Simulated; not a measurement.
A run. Input:

Input:
```yaml
crystal:
  lattice:
    - [-2.2418721441, 2.2418721441, 3.4052987804]
    - [2.2418721441, -2.2418721441, 3.4052987804]
    - [2.2418721441, 2.2418721441, -3.4052987804]
  atoms:
    - { symbol: B, position: [0.25, 0.75, 0.5] }
    - { symbol: As, position: [0.0, 0.0, 0.0] }
    - { symbol: O, position: [0.1428373733, 0.0251884866, 0.4329927557] }
    - { symbol: O, position: [0.9748115134, 0.4078042691, 0.1176488867] }
    - { symbol: O, position: [0.5921957309, 0.7098446176, 0.5670072443] }
    - { symbol: O, position: [0.2901553824, 0.8571626267, 0.8823511133] }
kpoints:
  mp_grid: { grid: [9, 9, 9] }
  band_path:
    path:
      - [[0.0, 0.0, 0.0], [0.0, 0.0, 0.5], [0.25, 0.25, 0.25], [0.0, 0.5, 0.0], [0.0, 0.0, 0.0], [0.5, 0.5, -0.5], [0.3583555709, 0.6416444291, -0.3583555709]]  # Γ-X-P-N-Γ-M-S
      - [[-0.3583555709, 0.3583555709, 0.3583555709], [0.0, 0.0, 0.0]]  # S_0-Γ
      - [[0.0, 0.0, 0.5], [-0.2167111417, 0.2167111417, 0.5]]  # X-R
      - [[0.5, 0.5, -0.2167111417], [0.5, 0.5, -0.5]]  # G-M
      - [VBM, CBM]
    npoints: 12
hamiltonian:
  xc: r2scan
  pseudopotentials: { paw: { folder: ./paw }, kind: paw }
scf:
  n_extra_bands: 12
  convergence: { dr2_threshold: 0.0000000001 }
  occupations: { method: fixed }
checkpoint: { write: static.run }
output:
  forces: true
  stress: true
  eigenvalues: true
  cutoff_correction: 700 eV
  dos:
    e_range: [-15.0, 12.0]
    de: 0.05
    nscf_kmesh: { grid: [13, 13, 13] }
    projected: { site_lists: { cell: [As, B, O] } }
```

Output (shortened):

```
Pseudopotential: B, paw, valence charge 3
Pseudopotential: As, paw, valence charge 15
Pseudopotential: O, paw, valence charge 6
Functional definition: r2SCAN
Crystal: 6 atoms, lattice volume = 68.460 Å³
Basis set: ecut = 500 eV, 1769 PW (Γ), exchange–correlation on 144×144×144 points (64 copies of the dense FFT grid, shifted against one another)
Bands: 33, of which v1, the nominal top of the filled ones, is band 21 counted from 1 (20 counted from 0)
Symmetry: 4 space group operations
Space group: I-4 (ITA 82), of the structure as read, at distance tolerance 4.1e-5 Å
k-points: 105 of 729 (time reversal used)
SCF iter   1: F=—  HF=-7296.848062 eV  |F-HF|=—  |Δ(HF+E_count)|=         —  Δρ=1.06e-1  dr2=5.48e0  dr2_τ=8.82e-1  ethr=3.10e-3  ⟨swp⟩=5.0  Hψ=13548  notcnv=0  defer=1019
preconditioner: auto → none
SCF iter   2: F=—  HF=-7296.023475 eV  |F-HF|=—  |Δ(HF+E_count)|=   8.25e-1  Δρ=4.85e-2  dr2=6.02e-1  dr2_τ=1.60e-1  ethr=3.10e-3  ⟨swp⟩=3.0  Hψ=6647  notcnv=0  defer=1026
SCF iter   3: F=—  HF=-7296.027009 eV  |F-HF|=—  |Δ(HF+E_count)|=   3.53e-3  Δρ=2.06e-2  dr2=1.30e-1  dr2_τ=1.12e-2  ethr=1.43e-3  ⟨swp⟩=2.0  Hψ=4322  notcnv=0  defer=840
SCF iter   4: F=—  HF=-7296.055202 eV  |F-HF|=—  |Δ(HF+E_count)|=   2.82e-2  Δρ=8.20e-3  dr2=2.32e-2  dr2_τ=1.03e-3  ethr=3.11e-4  ⟨swp⟩=3.0  Hψ=6450  notcnv=0  defer=1048
SCF iter   5: F=—  HF=-7296.057174 eV  |F-HF|=—  |Δ(HF+E_count)|=   1.97e-3  Δρ=1.71e-3  dr2=7.71e-4  dr2_τ=9.12e-5  ethr=5.53e-5  ⟨swp⟩=2.1  Hψ=5070  notcnv=0  defer=1046
SCF iter   6: F=—  HF=-7296.057722 eV  |F-HF|=—  |Δ(HF+E_count)|=   5.48e-4  Δρ=2.77e-4  dr2=3.02e-5  dr2_τ=2.44e-6  ethr=1.83e-6  ⟨swp⟩=2.0  Hψ=5058  notcnv=0  defer=1050
SCF iter   7: F=—  HF=-7296.057736 eV  |F-HF|=—  |Δ(HF+E_count)|=   1.34e-5  Δρ=4.51e-5  dr2=4.02e-7  dr2_τ=8.10e-8  ethr=7.20e-8  ⟨swp⟩=2.0  Hψ=3905  notcnv=0  defer=822
SCF iter   8: F=—  HF=-7296.057737 eV  |F-HF|=—  |Δ(HF+E_count)|=   1.42e-6  Δρ=6.46e-6  dr2=1.43e-8  dr2_τ=1.81e-9  ethr=9.56e-10  ⟨swp⟩=2.0  Hψ=4870  notcnv=0  defer=822
SCF iter  10: F=-7296.057737 eV  HF=-7296.057737 eV  |F-HF|=3.64e-12  |Δ(HF+E_count)|=  1.00e-10  Δρ=1.27e-7  dr2=4.92e-12  dr2_τ=1.15e-12  ethr=1.00e-12  ⟨swp⟩=10.5  Hψ=21537  notcnv=0
SCF 1 converged in 10 iterations: F = -7296.057737 eV  dr2 = 4.92e-12
NSCF: frozen V_eff on 36 k-points
NSCF: frozen V_eff on 36 k-points
NSCF: frozen V_eff on 36 k-points
NSCF: frozen V_eff on 36 k-points
NSCF: frozen V_eff on 9 k-points
NSCF: frozen V_eff on 13 k-points
NSCF: frozen V_eff on 10 k-points
NSCF: frozen V_eff on 10 k-points
NSCF: frozen V_eff on 3 k-points
NSCF: frozen V_eff on 125 k-points
NSCF: frozen V_eff on 301 k-points
SCF converged after 10 iterations
Free energy (F): -7296.057737 eV
Harris-Foulkes:  -7296.057737 eV  (|F-HF|=3.64e-12)
Internal energy: -7296.057737 eV  (E = F + TS)
E sigma→0 (E₀):  -7296.057737 eV
Estimated correction to a cutoff of 700 eV: -0.018083 eV
Fermi energy:    2.967322 eV
--- Per-component energies (eV) ---
  E_band       = -470.090631
  E_kinetic    = 829.978397
  E_local      = -4349.434906  (includes V_loc(G=0)·N_el)
  E_nonlocal   = -172.545812
  E_hartree    = 2016.328470
  E_xc         = -380.591355
  E_vxc        = -528.957111  (∫ρ·V_xc dr)
  E_paw        = -2769.774037  (= ΣΔE_a)
  E_vpaw       = -315.525084  (= ΣTr[D̂ρ^β])
  E_aug_tail   = 0.001076  (compensation charges beyond the density's cutoff)
  E_vtau       = 33.735860  (kinetic-family band-sum trace: ∫τ·v_τ [+ j·A + Jᵃ·Aᵃ] dr)
  E_ewald      = -2468.415969
  E_core_change = -1.603601  (= ΣΔE_core)
  E_smearing   =  0.000000  (= −TS)
  E_closure    = 0.000000  (closes the sum)
  Σ components = -7296.057737   (vs F -7296.057737, Δ=0.00e0)
  [band-id]    e_kinetic+e_local+e_nonlocal+2·e_hartree+e_vxc+e_vpaw+e_augmentation_tail+e_vtau = -470.090640   (vs E_band -470.090631, Δ=-8.83e-6)
--- Forces (eV/Å), atoms counted from 1 ---
  atom   1  B      0.00000000     0.00000000     0.00000000
  atom   2  As     0.00000000     0.00000000     0.00000000
  atom   3  O      0.00049409     0.00001751    -0.00111556
  atom   4  O      0.00001751    -0.00049409     0.00111556
  atom   5  O     -0.00049409    -0.00001751    -0.00111556
  atom   6  O     -0.00001751     0.00049409     0.00111556
  max |Σ_I F_I| component: 2.30e-17 eV/Å
--- Stress (GPa, compression-positive) ---
        0.003978      -0.000002       0.000000
        0.000002       0.003978       0.000000
        0.000000       0.000000       0.010734
  P = ⅓ Tr σ = 0.0062 GPa (0.062 kbar)
--- Band table (eV; the first three rows and the last of 105) ---
  k-point 0: bands = ["-33.3528", "-33.3315", "-33.3315", "-33.2173", "-33.2157", "-18.4846", "-15.3350", "-15.3350", "-14.9828", "-7.8216", "-3.5919", "-3.5919", "-2.6583", "-0.1859", "0.6017", "1.2519", "2.2580", "2.2580", "2.4676", "2.4676", "2.4953", …
  k-point 1: bands = ["-33.3527", "-33.3315", "-33.3314", "-33.2172", "-33.2156", "-18.4081", "-15.4619", "-15.3433", "-15.0096", "-7.6867", "-3.7455", "-3.4775", "-2.5440", "-0.2632", "0.6974", "1.3074", "2.0535", "2.2217", "2.3036", "2.5004", "2.5715", …
  k-point 2: bands = ["-33.3527", "-33.3317", "-33.3312", "-33.2171", "-33.2156", "-18.1851", "-15.8017", "-15.3604", "-15.0861", "-7.3221", "-4.0857", "-3.1647", "-2.3262", "-0.4421", "0.7976", "1.4146", "1.5842", "2.1270", "2.1614", "2.5992", "2.6664", …
  k-point 104: bands = ["-33.3530", "-33.3308", "-33.3308", "-33.2173", "-33.2157", "-17.2480", "-16.8474", "-15.4470", "-15.4297", "-5.8386", "-4.2090", "-2.6122", "-2.5134", "0.2208", "0.3862", "0.7757", "1.0381", "1.3274", "1.3947", "2.9322", "2.9507", …
```

Cost: very roughly 3.0 core-minutes on shared cores.

The first step of the workflow began from a Materials Project structure, measured or hypothetical; the Crystallography Open Database files this formula in space group No. 82, but the cells were not matched. Whether it is the stable phase at ambient conditions was not checked. Symmetry was held in the r²SCAN relaxation; whether a distortion lowers the energy is not shown. Scalar-relativistic: spin–orbit coupling is off unless named, which matters more the heavier the elements.

Potentials: the earlier of the program's two PAW sets. The files were generated under PBE; for other functionals the program regenerates the frozen cores, and for LDA and PBEsol the local potential too.

The program is a plane-wave DFT code.
